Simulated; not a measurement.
# How far is this ZnCd₂Se₃ from the hull?

The calculation used DFT PBE, scalar-relativistic, plane waves, PAW. Settings: cutoff 420 eV, Γ-centred meshes spaced at most about 0.3 Å⁻¹ (2π included), Gaussian smearing. No spin polarisation.

Energies over the elements count from the elements' standard structures at the same level, with no fitted energy shifts.

These are static total energies at zero pressure. The reference form of Se is held partly by dispersion forces, which this level lacks.

The competitors are the elements and 9 reference phases of this chemical system (from databases or known types, among them CdSe, CdSe2, Zn3Cd, Zn3CdSe4, Zn4CdSe5, ZnCd3Se4, ZnCdSe2, ZnSe), relaxed at the same level; other known phases may be missing.

The candidate was reached from: Zn and Cd ordered on zinc blende sites.

```
Zn Cd Se
1.0
     4.26471    0.00000    0.00000
    -2.13235    3.69335    0.00000
     0.00000    0.00000   10.52057
Zn Cd Se
1 2 3
Cartesian
  0.0000 0.0000 7.0215
  0.0000 2.4622 10.4231
  2.1324 1.2311 3.5624
  0.0000 2.4622 7.7469
  0.0000 0.0000 4.5428
  2.1324 1.2311 0.8953
```

Task: Into what would it decompose?

Result: Its formation energy is -0.638 eV/atom. The lowest competing mixture at this composition is this:

```csv
phase,space group,source,share of atoms,ΔE_f (eV/atom)
CdSe,F-43m (No. 216),Materials Project,0.6667,-0.633
ZnSe,F-43m (No. 216),Materials Project,0.3333,-0.713
```

The mixture lies at -0.660 eV/atom, and the candidate lies 22 meV/atom above it. The candidate matches no cell in the subsets of the Crystallography Open Database and the Materials Project at hand. Such a margin is small enough for a metastable phase. Whether it is a true minimum wasn't tested by phonons.
